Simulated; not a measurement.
How much do the gradients of Ba₂RuN₃ depend on the method?

Cell: a Materials Project structure (computed, not necessarily an observed phase), taken as it stands.

Space group Cmce (No. 64); a = 5.9978, b = 11.9331, c = 13.1372 Å.

| site | Wyckoff | site symmetry | x | y | z |
| --- | --- | --- | --- | --- | --- |
| Ba1 | 8f | m.. | 0.0000 | 0.5637 | 0.8629 |
| Ba5 | 8f | m.. | 0.0000 | 0.3605 | 0.5806 |
| Ru | 8f | m.. | 0.0000 | 0.7388 | 0.6646 |
| N13 | 8e | .2. | 0.2500 | 0.7610 | 0.7500 |
| N15 | 8f | m.. | 0.0000 | 0.5833 | 0.6293 |
| N19 | 8f | m.. | 0.0000 | 0.6618 | 0.0520 |

One atom of each set is listed; the run and its k-mesh use a cell of 24 atoms with edges of 6.68, 6.68, 13.14 Å.

First run. Method: Kohn–Sham DFT, PBE, plane waves and PAW, scalar-relativistic, collinear spin, 420 eV cutoff, Γ-centred 6×6×3 k-points, Fermi–Dirac smearing 0.05 eV. Start moments as typed (μB): 2 on each Ru, none on the rest.

| site | V_zz (10²¹ V/m²) | η | m (μB) |
| --- | --- | --- | --- |
| Ba1 | 7.07 | 0.41 | 0.00 |
| Ba5 | -3.53 | 0.49 | 0.00 |
| Ru | -6.03 | 0.74 | 0.00 |
| N13 | 1.41 | 0.22 | 0.00 |
| N15 | -2.26 | 0.59 | 0.00 |
| N19 | 1.83 | 0.78 | 0.00 |

Second run. The same atoms and settings, except that the functional is r2SCAN and the cutoff is 500 eV.

Question: Given the first result, estimate the second.

Answer: 

```
site   V_zz     η  change of V_zz  m (μB)
 Ba1   7.19  0.45           +0.12    0.01
 Ba5  -4.23  0.33           -0.70    0.00
  Ru  -6.07  0.73           -0.04    0.26
 N13   1.58  0.26           +0.17    0.01
 N15  -2.17  0.84           +0.09    0.11
 N19   2.02  0.51           +0.19    0.05
```

The largest change of V_zz is on Ba5, from -3.53 to -4.23. In per cent, |V_zz| changes by +2 to +20 on Ba, +1 on Ru, -4 on N (all sites that start above 2). Where |V_zz| stays above 0.1, η moves most on N19, from 0.78 to 0.51. The absolute magnetisation of the cell goes from 0.0 to 2.8 μB.

With no gap above 0.1 eV, as in a metal, the gradients can converge slowly in k. Without spin–orbit coupling (the program notes it for Ba and Ru) the gradients can shift by some per cent, and by up to a factor of two, as the program warns. With these PAW files V_zz is typically within 2 to 3 % of all-electron values, but misses above 10 % occur on Ru.
For the first run: The largest force is 0.3 eV/Å, so the atoms aren't at the calculated equilibrium and relaxing them would move these values. Semilocal functionals make gaps too small and can close them, so the real compound need not be a metal. The start moments die out, and the run ends without spin.
For the second run: The largest force is 0.6 eV/Å, so the atoms aren't at the calculated equilibrium and relaxing them would move these values. The program didn't check the stability of this electronic state in full, so a lower one may lie near. Semilocal functionals can leave a metal where correlation in the d or f shell opens a gap in the real compound, and that would change the values at and beside Ru. The run lost most of its start moments on Ru; a state with other moments may lie lower. The magnetic order is the one that the run reached from its start moments, not necessarily the measured one (the real compound may not order at all).

Of two timed runs behind this (inputs of 24 atoms), the shorter took 12 min of wall time and the longer 29 min, on 2 threads of Arm Neoverse N1. Launch command: `dft run input.yaml --threads 2 --pin off --max-ram 5120MiB --backend cpu --events-out ev --progress --plain --runs-dir out`. The hosts were shared, so the times are rough. The program was a development build.
